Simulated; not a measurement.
A starting guess for SrTe:

```xyz
2
Lattice="0.0000 3.2350 3.2350 3.2350 0.0000 3.2350 3.2350 3.2350 0.0000" Properties=species:S:1:pos:R:3 pbc="T T T"
Sr     0.0000     0.0000     0.0000
Te     3.2350     3.2350     3.2350
```

Q: What pressure does plane-wave PAW PBEsol find here?

A: 2.6 GPa.

Q: Cell and atoms are relaxed under the start's symmetry. What changes?

A: The volume grows by 6.6 % and the energy changes by -17 meV/atom; space group Fm-3m. Structure at the end of this first relaxation, on a coarse k-mesh:
```xyz
2
Lattice="0.0000 3.3049 3.3049 3.3049 0.0000 3.3049 3.3049 3.3049 0.0000" Properties=species:S:1:pos:R:3 pbc="T T T"
Sr     0.0000     0.0000     0.0000
Te     3.3049     3.3049     3.3049
```

The PBEsol relaxation kept the symmetry of its start. Spin–orbit coupling is left out wherever it is not named.

Potentials: the later of the program's two PAW sets.
